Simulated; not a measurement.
Input file:

```yaml
crystal:
  lattice:
    - [3.337586619, 0.0, 0.0]
    - [-1.6687933095, 2.8904347994, 0.0]
    - [0.0, 0.0, 3.3336828795]
  atoms:
    - { symbol: Ta, position: [0.33333333, 0.66666667, 0.0] }
    - { symbol: Be, position: [0.66666667, 0.33333333, 0.5] }
    - { symbol: B, position: [0.0, 0.0, 0.5] }
basis:
  ecutwfc: 420
kpoints:
  mp_grid: { grid: [15, 15, 14] }
hamiltonian:
  xc: lda
scf:
  occupations: { method: gaussian, width: 0.1 }
output:
  forces: true
  stress: true
  eigenvalues: true
```

It can be run as
```bash
dft run input.yaml --threads 1 --pin off --backend cpu --events-out ev --progress --plain --runs-dir out  # memory cap (--max-ram) not shown
```

Method: DFT LDA, scalar-relativistic, plane waves, PAW.

Part of what the program printed, abridged (iterations and final results):

```
SCF iter   1: F=—  HF=-9922.460656 eV  |F-HF|=—  |Δ(HF+E_count)|=         —  Δρ=4.96e-3  dr2=6.98e-3  ethr=1.77e-3  ⟨swp⟩=5.6  Hψ=16338  notcnv=0
SCF iter   2: F=—  HF=-9922.458858 eV  |F-HF|=—  |Δ(HF+E_count)|=   1.80e-3  Δρ=2.90e-3  dr2=2.43e-3  ethr=3.88e-5  ⟨swp⟩=1.0  Hψ=4562  notcnv=0
SCF iter   3: F=—  HF=-9922.458123 eV  |F-HF|=—  |Δ(HF+E_count)|=   7.35e-4  Δρ=3.95e-4  dr2=8.23e-5  ethr=1.35e-5  ⟨swp⟩=2.0  Hψ=3819  notcnv=0
SCF iter   4: F=—  HF=-9922.458097 eV  |F-HF|=—  |Δ(HF+E_count)|=   2.60e-5  Δρ=1.16e-4  dr2=3.97e-6  ethr=4.57e-7  ⟨swp⟩=2.0  Hψ=3817  notcnv=0
SCF iter   5: F=-9922.458095 eV  HF=-9922.458095 eV  |F-HF|=4.67e-8  |Δ(HF+E_count)|=   1.45e-6  Δρ=1.58e-5  dr2=6.88e-8  ethr=2.20e-8  ⟨swp⟩=2.0  Hψ=3914  notcnv=0
SCF iter   6: F=-9922.458095 eV  HF=-9922.458095 eV  |F-HF|=6.84e-9  |Δ(HF+E_count)|=   1.84e-8  Δρ=5.29e-6  dr2=8.89e-9  ethr=3.82e-10  ⟨swp⟩=2.4  Hψ=10680  notcnv=0
SCF 1 converged in 6 iterations: F = -9922.458095 eV  dr2 = 8.89e-9
SCF converged after 6 iterations
Free energy (F): -9922.458095 eV
Harris-Foulkes:  -9922.458095 eV  (|F-HF|=6.84e-9)
Internal energy: -9922.456478 eV  (E = F + TS)
E sigma→0 (E₀):  -9922.457287 eV
Entropy (-TS):   -0.001617 eV (-0.539 meV/atom)
Fermi energy:    14.510408 eV
--- Per-component energies (eV) ---
  E_band       = -124.858986
  E_kinetic    = 432.958823
  E_local      = -692.293840  (includes V_loc(G=0)·N_el)
  E_nonlocal   = 35.858467
  E_hartree    = 242.028763
  E_xc         = -268.257011
  E_vxc        = -262.729387  (∫ρ·V_xc dr)
  E_paw        = -8276.340324  (= ΣΔE_a)
  E_vpaw       = -122.711888  (= ΣTr[D̂ρ^β])
  E_aug_tail   = 0.000124  (compensation charges beyond the density's cutoff)
  E_ewald      = -1396.746505
  E_core_change = 0.335024  (= ΣΔE_core)
  E_smearing   = -0.001617  (= −TS)
--- Forces (eV/Å), atoms counted from 1 ---
  atom   1  Ta     0.00000000     0.00000000     0.00000000
  atom   2  Be     0.00000000     0.00000000     0.00000000
  atom   3  B      0.00000000     0.00000000     0.00000000
--- Stress (GPa, compression-positive) ---
      -24.542452       0.000000       0.000000
        0.000000     -24.542452       0.000000
        0.000000       0.000000     -24.531621
  P = ⅓ Tr σ = -24.5388 GPa (-245.388 kbar)
--- Band table (eV; the first three rows and the last of 216) ---
  k-point 0: bands = ["-53.5584", "-20.0156", "-19.8950", "-19.8950", "3.2820", "11.8882", "12.0778", "12.0778", "14.1579", "16.9035", "16.9035", "19.1187", "19.1187"]
  k-point 1: bands = ["-53.5581", "-20.0261", "-19.8941", "-19.8941", "3.3641", "11.6750", "12.1354", "12.1354", "14.2888", "16.5751", "16.5751", "19.2099", "19.2099"]
  k-point 2: bands = ["-53.5571", "-20.0557", "-19.8914", "-19.8914", "3.6061", "11.1165", "12.3069", "12.3069", "14.6441", "15.9232", "15.9232", "19.0123", "19.0123"]
  k-point 215: bands = ["-53.5372", "-20.1702", "-20.0646", "-20.0640", "6.8946", "8.7457", "11.0362", "11.3367", "12.2016", "17.7355", "18.7544", "19.8085", "20.1081"]
```

Self-consistency was reached.

Spin–orbit coupling is left out, which can shift energies with elements as heavy as these.

The LDA single point behind this (3 atoms in its input) needed 8.7 s (wall time) on one thread (processor not recorded). The program was a development build.
